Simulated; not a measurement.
Mg2Sn:
```
Mg2Sn
1.0
    0.00000     3.40824     3.40824
    3.40824     0.00000     3.40824
    3.40824     3.40824     0.00000
Mg Sn
2 1
Cartesian
  1.70412   1.70412   1.70412
  5.11236   5.11236   5.11236
  0.00000   0.00000   0.00000
```

Relaxed with PBE in a plane-wave PAW code. Indices refer to the conventional cell of Fm-3m, a = b = c = 6.8165 Å, α = β = γ = 90.00°.

### Question
Simulate the powder diffraction pattern (Mo Kα, λ = 0.71073 Å; lines above 1 %) up to 2θ = 45°.

### Answer
Simulated powder pattern, Mo Kα, λ = 0.71073 Å (kinematic, ideal powder, no thermal factors, no anomalous dispersion; the 30 strongest lines at most, above 1 %, up to 2θ = 45°):

| 2θ (°) | d (Å) | I/Imax (%) | hkl |
|---|---|---|---|
| 10.36 | 3.935 | 100 | (111) |
| 11.97 | 3.408 | 17 | (200) |
| 16.96 | 2.410 | 90 | (220) |
| 19.91 | 2.055 | 57 | (311) |
| 20.81 | 1.968 | 5.4 | (222) |
| 24.07 | 1.704 | 17 | (400) |
| 26.27 | 1.564 | 25 | (331) |
| 26.96 | 1.524 | 7.7 | (420) |
| 29.59 | 1.391 | 35 | (422) |
| 31.43 | 1.312 | 19 | (511)+(333) |
| 34.30 | 1.205 | 11 | (440) |
| 35.93 | 1.152 | 19 | (531) |
| 36.46 | 1.136 | 3.9 | (442)+(600) |
| 38.50 | 1.078 | 14 | (620) |
| 39.98 | 1.040 | 6.4 | (533) |
| 40.46 | 1.028 | 2.3 | (622) |
| 42.35 | 0.984 | 3.3 | (444) |
| 43.72 | 0.954 | 9.4 | (711)+(551) |
| 44.16 | 0.945 | 1.8 | (640) |

The cell was relaxed with PBE under the symmetry of its start. Spin–orbit coupling is left out wherever it is not named.

Potentials: the later of the program's two PAW sets.
